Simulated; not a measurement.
A decomposition energy, worked out: Fe2Ni

These are results of an electronic-structure code, DFT PBE, scalar-relativistic, plane waves, PAW, not measurements. Settings: cutoff 420 eV, Γ-centred meshes spaced at most about 0.3 Å⁻¹, and about 0.25 Å⁻¹ or finer for metals (2π included), Gaussian smearing. Spin is collinear.

The zero of energy is the elements' standard structures at the same level; no fitted shifts are applied.

All energies are static (0 K, no zero-point motion). Another magnetic order may lie lower.

A trial structure of Fe2Ni (reached from: random cell; relaxed: space group Cmmm (No. 65), a = 5.132 Å, b = 6.577 Å, c = 2.504 Å) has a formation energy of 0.462 eV/atom. At its composition the lowest mixture among the elements and 6 reference phases computed alike (others may be missing) consists of these:

```json
{"phase": "Fe (solid)", "source": "element", "ΔE_f (eV/atom)": "-0.002"}
{"phase": "FeNi (P4/mmm)", "source": "COD", "ΔE_f (eV/atom)": "-0.068"}
```

The lowest database cell of Fe (-0.002) lies slightly below the reference, hence the non-zero entry.

Question: Write the balanced decomposition and find its energy per atom, per formula unit and per mole of formula units.

Answer: Balancing Fe and Ni gives Fe2Ni → Fe + FeNi. The left side holds 3 atoms, and the products take 1/3 (Fe) and 2/3 (FeNi) of them. The mixture therefore lies at 1/3 × (-0.002) + 2/3 × (-0.068) = -0.046 eV/atom. The reaction energy is -0.046 − (0.462) = -0.508 eV/atom. Times 3 atoms that is -1.524 eV per Fe2Ni, and times 96.485 it is -147 kJ per mole of Fe2Ni. Decomposition is downhill, so the trial structure is unstable against this mixture.
